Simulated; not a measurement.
The relaxed structure here is a generated cell of WC: the first start was made by placing the elements on the sites of a structure type, and the end was not matched to a known phase here, so it may be hypothetical. Known forms of WC include space group No. 187.

The end point of a relaxation of WC. Space group P6₃/mmc (No. 194), AFLOW prototype AB_hP8_194_ad_f (B_i, as in TiAs). Calculation: PBEsol (plane waves to 420 eV, PAW, scalar-relativistic).

```cif
data_C4W4
_chemical_formula_sum 'W4 C4'
_space_group_name_H-M_alt 'P63/mmc'
_space_group_IT_number 194
_space_group_name_Hall '-P 6c 2c'
_cell_length_a 2.95548
_cell_length_b 2.95548
_cell_length_c 10.92349
_cell_angle_alpha 90.000
_cell_angle_beta 90.000
_cell_angle_gamma 120.000
loop_
_atom_site_label
_atom_site_type_symbol
_atom_site_symmetry_multiplicity
_atom_site_Wyckoff_symbol
_atom_site_fract_x
_atom_site_fract_y
_atom_site_fract_z
_atom_site_occupancy
W1 W 4 f 0.33333 0.66667 0.12184 1
C1 C 2 a 0.00000 0.00000 0.00000 1
C2 C 2 d 0.66667 0.33333 0.25000 1
```

- Volume per atom = 10.33 Å³
- Band gap = no gap (metallic)
- Density of states at the Fermi level = about 0.46 states/eV/atom (0.05 eV Fermi–Dirac broadening, 18×18×5 k-mesh)
- Shortest distances = C–W 2.16 Å; W–W 2.80 Å; C–C 2.96 Å
- k-mesh = 18×18×5

No spin polarisation in the result.

The run could not lose the symmetry of its start; a randomly shaken copy of 8 atoms returns to this structure.
